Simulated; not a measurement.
Screening note. An acoustic mirror alternates quarter-wave layers of high and low impedance; the larger the ratio, the fewer layers.

bcc W serves as the reference. Each row is paired with the reference. Frequency 5 GHz, 2 pairs, polycrystalline averages.

Where the numbers come from: density: PBEsol, relaxed cell; longitudinal speed: PBEsol, elastic tensor, Hill average.

Runs started from generated or typed cells of the structure named: bcc W. Whether these are the forms stable at ambient conditions was not checked: Ca3BiN (anti-perovskite); Ca3SnO (anti-perovskite); YGa2 (P6/mmm, hP3). No claim is made that these are known or stable phases: Nb2O5 (C2/c, mS28). Spin–orbit coupling is left out unless named.

```tsv
crystal	density (g/cm³)	v_l (km/s)
Nb2O5 (C2/c, mS28)	5.25	6.10
bcc W, reference	19.45	5.23
Ca3BiN (anti-perovskite)	5.01	5.03
Ca3SnO (anti-perovskite)	3.89	5.70
YGa2 (P6/mmm, hP3)	6.25	5.09
```

Working rules: Z = ρ v_l; layer = v_l/4f; ratio = larger Z over smaller Z; isolation ≈ 20 × 2 × log₁₀(ratio), up to a constant set by the substrate.

Work out impedance, quarter wave, impedance ratio and isolation for Ca3SnO (anti-perovskite).


- Z = 3.89 × 5.70 = 22.17 MRayl
- quarter wave: 5.70 km/s/(4 × 5 GHz) = 285 nm
- impedance ratio: larger of 22.17/101.72 and its inverse = 4.588
- isolation: 20 × 2 × log₁₀(4.588) = 26 dB

Put the candidates in order of impedance ratio, highest first.

The same steps for every row:

| crystal | impedance (MRayl) | quarter wave (nm) | impedance ratio | isolation (dB) |
|---|---|---|---|---|
| Nb2O5 (C2/c, mS28) | 32.03 | 305 | 3.176 | 20 |
| bcc W, reference | 101.72 | 262 | 1.000 | 0 |
| Ca3BiN (anti-perovskite) | 25.20 | 252 | 4.037 | 24 |
| Ca3SnO (anti-perovskite) | 22.17 | 285 | 4.588 | 26 |
| YGa2 (P6/mmm, hP3) | 31.81 | 255 | 3.198 | 20 |

Ranking by impedance ratio, highest first: Ca3SnO (anti-perovskite) (4.588 ± 0.15), Ca3BiN (anti-perovskite) (4.037 ± 0.13), YGa2 (P6/mmm, hP3) (3.198 ± 0.10) ≈ Nb2O5 (C2/c, mS28) (3.176 ± 0.10). The ± follows from allowances picked for this note (density 1 %, longitudinal speed 3 %), carried to first order and added in quadrature, each row's own inputs moving alone; ≈ joins neighbours closer than their two ± added in quadrature.

Sputtered films are textured or amorphous and softer than these crystals; shear waves need a mirror of their own. Where several phases of a formula are at hand, those over 0.1 eV/atom above the lowest were not drawn (by r²SCAN where it compared them, else by the largest value; a layered or molecular lowest phase counts only with a dispersion term); other phases could lie lower still. Rows are a sample by related chemistry or structure, familiar materials first, kept where one row at least reaches a ratio of 2.5. Limits of the draw: impedance over 8 MRayl; for moduli and speeds, an anisotropy index under 2.5, no layered crystals; no unfamiliar magnets, and cubic perovskites only if shown or known to be stable. As a rule kept out of such tables: 4f compounds, open-shell compounds run without a Hubbard term, cells found unstable in the tests at hand, cells close to a higher symmetry, and runs set to a pressure or over 12 % in volume from the crystal's fullest run.
